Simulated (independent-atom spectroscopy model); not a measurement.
## X-ray reflectivity of W / SiC

Simulated: specular X-ray reflectivity by Parratt recursion with Névot-Croce roughness and Henke factors; no beam divergence or background; θ is the grazing angle of incidence, not 2θ. Photon energy 8047.8 eV; layers from the top.

| layer | density (g/cm³) | thickness (nm) | roughness of its top (nm) |
| --- | --- | --- | --- |
| W | 19.26 | 6.3 | 0.22 |
| SiC | 3.21 | substrate | 0.77 |

(θ (°), log₁₀ R): (0.100, -0.01), (0.150, -0.02), (0.200, -0.03), (0.250, -0.04), (0.300, -0.06), (0.350, -0.09), (0.400, -0.13), (0.450, -0.18), (0.500, -0.25), (0.550, -0.35), (0.600, -0.50), (0.650, -0.69), (0.700, -0.95), (0.750, -1.28), (0.800, -1.70), (0.850, -2.19), (0.900, -2.47), (0.950, -2.34), (1.000, -2.19), (1.050, -2.11), (1.100, -2.11), (1.150, -2.15), (1.200, -2.24), (1.250, -2.37), (1.300, -2.53), (1.350, -2.72), (1.400, -2.92), (1.450, -3.09), (1.500, -3.20), (1.550, -3.22), (1.600, -3.20), (1.650, -3.18), (1.700, -3.18), (1.750, -3.20), (1.800, -3.24), (1.850, -3.30), (1.900, -3.38), (1.950, -3.47), (2.000, -3.56), (2.050, -3.65), (2.100, -3.72), (2.150, -3.78), (2.200, -3.83), (2.250, -3.86), (2.300, -3.89), (2.350, -3.92), (2.400, -3.96), (2.450, -4.00), (2.500, -4.04), (2.550, -4.09), (2.600, -4.14), (2.650, -4.20), (2.700, -4.25), (2.750, -4.30), (2.800, -4.34), (2.850, -4.38), (2.900, -4.43), (2.950, -4.47), (3.000, -4.51), (3.050, -4.55)

The reflectivity stays below one half from 0.55° on. Away from its ends the grid shows 2 minima deeper than 0.02 in log₁₀ R, and log₁₀ R is -4.5 at 3.05°.
